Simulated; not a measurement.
Given:

HfO2:
```yaml
crystal:
  lattice:
    - [3.60432, 0.00000, 0.00000]
    - [0.00000, 3.60432, 0.00000]
    - [0.00000, 0.00000, 5.26455]
  atoms:
    - { symbol: Hf, position: [0.00000, 0.00000, 0.00000] }
    - { symbol: Hf, position: [0.50000, 0.50000, 0.50000] }
    - { symbol: O, position: [0.00000, 0.50000, 0.19327] }
    - { symbol: O, position: [0.00000, 0.50000, 0.69327] }
    - { symbol: O, position: [0.50000, 0.00000, 0.30673] }
    - { symbol: O, position: [0.50000, 0.00000, 0.80673] }
```

This is the PBE-relaxed structure.

### Question
All from PBE in a plane-wave PAW code, unless another level is named. Estimate the gap with spin–orbit coupling.

### Answer
4.67 eV.

### Question
Predict the formation energy from the elements (no fitted shifts).

### Answer
-3.39 eV/atom.

### Question
And the smallest direct gap on the standard path?

### Answer
4.73 eV.

### Question
Next, the electron effective mass?

### Answer
0.88, 0.88, 1.0 mₑ (principal values).

### Question
And the valence-band maximum?

### Answer
at Z.

### Question
Give the weight of the conduction-edge state by species (Voronoi cells).

### Answer
Hf 55 %, O 45 %.

Space group P4_2/nmc. This is a known high-temperature phase of the composition, computed here at zero pressure and temperature. Symmetry was held in the PBE relaxation; phonons on a q-mesh show weakly imaginary modes. The run is not spin-polarised. The references are the lowest solids computed at this level, not always the standard phases (solids in place of the gases). Spin–orbit coupling is left out wherever it is not named.

Potentials: the later of the program's two PAW sets.
